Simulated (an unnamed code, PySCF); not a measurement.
**Question.** A design asks for atomisation energy 250 to 360 kcal/mol (CCSD(T)/CBS(cc-pV(T+d)Z,cc-pV(Q+d)Z) + [CCSDT(Q) - CCSD(T)]/cc-pV(D+d)Z + core + X2C, the unnamed code); orbital gap 3.8 to 5.3 eV (PBE/def2-TZVP, PySCF). Which of the computed substances qualify?

**Answer.** Several could match; the one computed here: 

```csv
substance,atomisation energy,orbital gap,conditions
CCl4 (SMILES ClC(Cl)(Cl)Cl),315.5 kcal/mol,4.85 eV,"electronic, to ground-state atoms. No spin-orbit coupling; gas phase, geometry B3LYP-D3(BJ)/def2-SVP"
```

Stability and synthesis are not judged here.
